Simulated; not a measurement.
TePt (CsCl type, Pm-3m) at seven volumes, DFT-r²SCAN with PAW potentials, shape and atoms relaxed at each. One row is withheld.

```json
[
 {"V (Å³/atom)": "18.322", "P (GPa)": "15.94"},
 {"V (Å³/atom)": "18.926", "P (GPa)": "9.68"},
 {"V (Å³/atom)": "19.530", "P (GPa)": "4.43"},
 {"V (Å³/atom)": "20.134", "P (GPa)": "0.00"},
 {"V (Å³/atom)": "20.738", "P (GPa)": "?"},
 {"V (Å³/atom)": "21.342", "P (GPa)": "-6.59"},
 {"V (Å³/atom)": "21.946", "P (GPa)": "-9.06"}
]
```

Question: Fit the shown pressures and predict the withheld one.

Answer: Third-order Birch–Murnaghan: P = (3/2)B₀(x^(7/2) − x^(5/2))[1 + (3/4)(B′ − 4)(x − 1)] with x = (V₀/V)^(2/3). Least squares on the six rows gives V₀ = 20.141 Å³/atom, B₀ = 132.0 GPa, B′ = 5.17. At V = 20.738, x = 0.9807 and P = -3.58 GPa. The run itself gave -3.63 GPa.

The start of the workflow was typed in or built on a structure type; neither database checked (COD, Materials Project) lists it. COD files the formula under space group No. 166, 194. Its standing as an ambient phase is unchecked. The r²SCAN relaxation kept the symmetry of its start; whether a distortion lowers the energy is not shown. The run is not spin-polarised. Its formation energy is positive at this level, so the cell may be metastable or incomplete. Scalar-relativistic: spin–orbit coupling is off unless named, which matters more the heavier the elements.

Potentials: the later of the program's two PAW sets.
